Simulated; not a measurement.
ZnSnP2:
```xyz
8
Lattice="-2.8108 2.8108 5.6407 2.8108 -2.8108 5.6407 2.8108 2.8108 -5.6407" Properties=species:S:1:pos:R:3 pbc="T T T"
Zn     0.0000     2.8108     2.8204
Zn     0.0000     0.0000     0.0000
Sn     2.8108     0.0000     2.8204
Sn     0.0000     0.0000     5.6407
P      1.4054     1.2679    -1.4102
P      1.4054     1.5430     4.2305
P      1.5430    -1.4054     7.0509
P      1.2679     4.2163     1.4102
```

Relaxed with PBEsol. Independent-particle spectrum: no excitons, no local fields, no scissors shift; 0.1 eV broadening; ε₁ of the summed bands alone.

Task: Tabulate the dielectric function from DFT-PBEsol with PAW potentials.

Result: 

```csv
E (eV),ε₁ xx,ε₂ xx,ε₁ zz,ε₂ zz
0.0,13.33,0.00,13.07,0.00
0.4,13.61,0.00,13.34,0.00
0.8,14.96,0.34,14.59,0.27
1.2,15.67,1.63,15.37,1.51
1.6,17.64,2.78,17.34,2.57
2.0,20.44,9.37,19.73,9.69
2.4,11.24,12.03,12.59,10.45
2.8,11.53,10.01,11.53,10.62
3.2,13.69,10.68,14.67,10.80
3.6,13.52,16.71,11.88,17.02
4.0,7.61,20.49,4.99,21.10
4.4,-0.88,21.11,0.53,16.44
4.8,-5.08,14.47,-2.94,14.09
5.2,-5.20,12.18,-2.96,12.26
5.6,-5.71,8.86,-5.88,9.80
6.0,-5.08,7.16,-4.75,7.62
6.4,-4.97,6.05,-4.92,6.64
6.8,-4.78,4.63,-5.08,5.02
7.2,-4.26,3.75,-4.50,3.65
7.6,-3.52,2.87,-3.39,2.78
8.0,-2.80,2.65,-2.76,2.86
8.4,-2.68,2.38,-2.76,2.46
8.8,-2.41,2.00,-2.37,1.92
9.2,-2.06,1.84,-1.91,1.89
9.6,-2.15,1.64,-2.02,1.77
10.0,-1.88,1.27,-1.89,1.47
10.4,-1.58,1.11,-1.67,1.19
10.8,-1.42,0.97,-1.50,1.02
11.2,-1.25,0.84,-1.32,0.88
11.6,-1.04,0.74,-1.13,0.78
12.0,-0.90,0.72,-0.97,0.71
```

Task: From ε at 1.0 eV (xx: 15.29 + 1.17i), find n, k, the normal reflectivity and the absorption coefficient.

Result: n = 3.91, k = 0.149, R = 35 %, α = 2kE/ħc = 15000 cm⁻¹.

With all bands, ε∞ without local fields is 13.4 (xx = yy), 13.2 (zz). DFPT, with local fields, gives 12.6 (xx = yy), 12.5 (zz).

Space group I-42d (chalcopyrite). The PBEsol relaxation kept the symmetry of its start. Spin–orbit coupling is left out wherever it is not named.

Potentials: the later of the program's two PAW sets.
